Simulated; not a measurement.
## Is this GaSb₅P stable against decomposition?

Level of theory: DFT PBE, scalar-relativistic, plane waves, PAW. All cells share a 420 eV cutoff and Γ-centred k meshes spaced about 0.3 Å⁻¹ or finer (0.25 for metals, 2π included). No spin polarisation.

Formation energies are uncorrected and refer to the elements' standard structures at the same level. The references include black phosphorus.

These are static total energies at zero pressure. Weakly bound directions are ill-defined at this level, which has no dispersion term (GaSb5P P-3m1). Spin–orbit coupling, which can matter for Sb, is left out. The reference form of P is held partly by dispersion forces, which this level lacks.

The competitors are the elements and 6 reference phases of this chemical system (from databases or known types: Ga2SbP, Ga3Sb, GaP, GaSb, GaSb3, SbP), relaxed at the same level; other known phases may be missing.

The candidate was reached from: a cell proposed by chemical analogy.

```cif
data_structure
_symmetry_space_group_name_H-M 'P 1'
_symmetry_Int_Tables_number 1
_cell_length_a 4.2384
_cell_length_b 4.2384
_cell_length_c 26.3452
_cell_angle_alpha 90.000
_cell_angle_beta 90.000
_cell_angle_gamma 120.000
_cell_volume 409.87
loop_
_atom_site_label
_atom_site_type_symbol
_atom_site_fract_x
_atom_site_fract_y
_atom_site_fract_z
_atom_site_occupancy
Ga1 Ga 0.33333 0.66667 0.03909 1
Ga2 Ga 0.66667 0.33333 0.96091 1
Sb1 Sb 0.00000 0.00000 0.83819 1
Sb2 Sb 0.66667 0.33333 0.77818 1
Sb3 Sb 0.00000 0.00000 0.16181 1
Sb4 Sb 0.33333 0.66667 0.22182 1
Sb5 Sb 0.33333 0.66667 0.68350 1
Sb6 Sb 0.00000 0.00000 0.62361 1
Sb7 Sb 0.33333 0.66667 0.47002 1
Sb8 Sb 0.66667 0.33333 0.52998 1
Sb9 Sb 0.66667 0.33333 0.31650 1
Sb10 Sb 0.00000 0.00000 0.37639 1
P1 P 0.66667 0.33333 0.05693 1
P2 P 0.33333 0.66667 0.94307 1
```

The lowest competing mixture at this composition:

```tsv
phase	space group	source	share of atoms	ΔE_f (eV/atom)
Sb	-	element	0.7143	-0.0015
GaP	F-43m (No. 216)	Materials Project	0.2857	-0.432
```

The lowest database cell of Sb (-0.0015) lies slightly below the reference, hence the non-zero entry.

Problem. What are the hull's energy here, the candidate's formation energy and its margin?

Solution. The hull lies at -0.124 eV/atom, the weighted sum of the last column. The candidate has -0.008 eV/atom, which is 116 meV/atom above it. The candidate matches no cell in the subsets of the Crystallography Open Database and the Materials Project at hand. It is metastable at best. Phonons aren't part of this comparison. It holds Sb–Sb nets (shortest 2.91 Å).
